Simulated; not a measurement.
TaS₂:
```xyz
3
Lattice="1.6349 0.9439 5.9110 -1.6349 0.9439 5.9110 0.0000 -1.8878 5.9110" Properties=species:S:1:pos:R:3 pbc="T T T"
Ta     0.0000     0.0000     2.9552
S      0.0000     0.0000    10.4219
S      0.0000     0.0000     7.3173
```

Relaxed with LDA. Special points in fractions of this cell's reciprocal vectors: Γ (0.000, 0.000, 0.000); T (0.500, 0.500, 0.500); H2 (0.816, 0.184, 0.500); H0 (0.500, -0.184, 0.184); L (0.500, 0.000, 0.000); S0 (0.342, -0.342, 0.000); S2 (0.658, 0.000, 0.342); F (0.500, 0.000, 0.500).

### Question
List the band energies nearest the Fermi level at these points for LDA (plane waves, PAW).

### Answer
In eV from the Fermi level; about four levels below and three above (degenerate sets whole), none deeper than 8.9 eV; points with the same levels are listed once.

```tsv
k	below	above
Γ	-2.39 -2.39 -1.25 -1.25	0.04 0.56 3.33 3.33
T	-2.43 -2.43 -1.16 -1.16	1.77 3.37 3.37
H2	-4.03 -3.53 -2.88 -1.68	0.72 2.60 4.11
L	-3.02 -1.22 -0.95 -0.32	3.93 4.13 4.73
S0	-4.08 -3.54 -2.77 -1.75	0.75 2.56 4.12
F	-2.84 -1.98 -1.30 -0.23	3.85 4.13 4.44
```

Space group R3m. The first step of the workflow began from a Materials Project structure, measured or hypothetical; the Crystallography Open Database copy checked does not list it. It is the 3R stacking of trigonal-prismatic layers, not the more common 2H polytype. The LDA relaxation kept the symmetry of its start; whether a distortion lowers the energy is not shown. The run is not spin-polarised. A crystal of weakly bound layers computed without a dispersion correction: the cell and the soft elastic constants depend strongly on that. With an odd number of electrons in the cell and no spin polarisation, the count alone makes it a metal. Scalar-relativistic: spin–orbit coupling is off unless named, which matters more the heavier the elements.

Potentials: the later of the program's two PAW sets.
